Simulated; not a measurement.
Monolayer YH2Si2 (H-capped MSi2 (111) trilayer-type, P-3m1 in the vacuum cell, 5 atoms) under equal strain ε along x and y, atoms relaxed, the unnamed program at the PBE level (PAW). Strained cells keep size and symmetry, so buckling is not allowed; words on stability below refer to the unstrained layer.

| ε (%) | tension xx (N/m) |
|---|---|
| -4 | -4.10 |
| -2 | ? |
| 0 | 0.00 |
| 2 | 1.50 |
| 4 | 2.64 |

### Question
Fit the shown tensions and predict the withheld one.

### Answer
A parabola gives σ = 0.00 + 84.2ε + (-456)ε² N/m, whose slope estimates C11 + C12. At ε = -0.02 that is -1.87 N/m. The run itself gave -1.76 N/m.

The layer was typed in or built on a layer type; whether it exists free-standing was not checked. The cell was relaxed with PBE under the symmetry of its start; whether a distortion lowers the energy is not shown. No spin polarisation was allowed.

Potentials: the later of the program's two PAW sets.
